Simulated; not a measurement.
AlBPd$_{3}$:
```xyz
5
Lattice="4.1484 0.0000 0.0000 0.0000 4.1484 0.0000 0.0000 0.0000 4.1484" Properties=species:S:1:pos:R:3 pbc="T T T"
Al     0.0000     0.0000     0.0000
Pd     0.0000     2.0742     2.0742
Pd     2.0742     0.0000     2.0742
Pd     2.0742     2.0742     0.0000
B      2.0742     2.0742     2.0742
```

Relaxed with PBE. Special points in fractions of this cell's reciprocal vectors: Γ (0.000, 0.000, 0.000); X (0.000, 0.500, 0.000); M (0.500, 0.500, 0.000); R (0.500, 0.500, 0.500).

**Question.** List the band energies nearest the Fermi level at these points for PBE with spin–orbit coupling in a plane-wave PAW code.

**Answer.** In eV from the Fermi level; about four levels below and three above (degenerate sets whole), none deeper than 8.9 eV; points with the same levels are listed once.

```tsv
k	below	above
Γ	-1.27 -1.27 -1.27 -1.27 -1.25 -1.25	2.84 2.84 2.97 2.97 2.97 2.97
X	-2.06 -2.06 -1.34 -1.34	1.18 1.18 1.23 1.23
M	-0.50 -0.50 -0.36 -0.36	2.90 2.90 5.22 5.22
R	-1.38 -1.38 -1.38 -1.38	1.08 1.08 1.89 1.89 1.89 1.89
```

Space group Pm-3m (cubic perovskite). The start of the workflow was typed in or built on a structure type; neither database checked (COD, Materials Project) lists it. Whether it is the stable phase at ambient conditions was not checked. Symmetry was held in the PBE relaxation; its stability against distortions is not shown here. The run is not spin-polarised.

Potentials: the earlier of the program's two PAW sets.
